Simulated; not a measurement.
## Straining TaSnO$_{3}$

Method: DFT r2SCAN, scalar-relativistic, plane waves, PAW. Settings: 500 eV cutoff, 10×10×10 k-mesh, Gaussian smearing of 0.10 eV, no spin polarisation.

Starting point, cell and atoms relaxed:

```yaml
crystal:
  lattice:
    - [4.03971, 0.00000, 0.00000]
    - [0.00000, 4.03971, 0.00000]
    - [0.00000, 0.00000, 4.03971]
  atoms:
    - { symbol: Ta, position: [0.50000, 0.50000, 0.50000] }
    - { symbol: Sn, position: [0.00000, 0.00000, 0.00000] }
    - { symbol: O, position: [0.00000, 0.50000, 0.50000] }
    - { symbol: O, position: [0.50000, 0.00000, 0.50000] }
    - { symbol: O, position: [0.50000, 0.50000, 0.00000] }
```

Deformation: biaxial strain in the a-b plane, with the length and tilt of c and the atoms relaxed, all within the symmetry that the strain leaves. Energies are extrapolated to zero smearing.

A cell with an odd number of electrons and no spin polarisation is a metal by construction and may be lower with spin. Spin–orbit coupling is left out, which can shift energies with elements as heavy as these.

| strain (%) | ΔE (meV/atom) | a (Å) | b (Å) | c (Å) |
| --- | --- | --- | --- | --- |
| -3.0 | 34.6 | 3.919 | 3.919 | 4.128 |
| -2.0 | 14.9 | 3.959 | 3.959 | 4.096 |
| -1.0 | 3.6 | 3.999 | 3.999 | 4.067 |
| +0.0 | 0.0 | 4.040 | 4.040 | 4.040 |
| +1.0 | 3.4 | 4.080 | 4.080 | 4.015 |
| +2.0 | 13.1 | 4.120 | 4.120 | 3.992 |
| +3.0 | 28.5 | 4.161 | 4.161 | 3.970 |

Q: What stiffness (1/V) d²E/dε² at zero strain does a cubic fit over all points give?

A: A cubic fit gives (1/V) d²E/dε² = 851 GPa at zero strain (twice the biaxial modulus).

Q: How does the free axis c answer a small strain?

A: Between the innermost points its strain is -0.64 times the applied one.

Wall-clock times with 5 atoms in the input, where recorded: r2SCAN single point, 14 s; r2SCAN cell relaxation (6 runs), 91 s to 2 min each. They ran on one thread of Arm Neoverse V2. Launch command: `dft run input.yaml --threads 1 --pin off --max-ram 2560MiB --backend cpu --events-out ev --progress --plain --runs-dir out`. The times give a sense of scale, and aren't a controlled comparison. The hosts were shared, and the program was a development build.
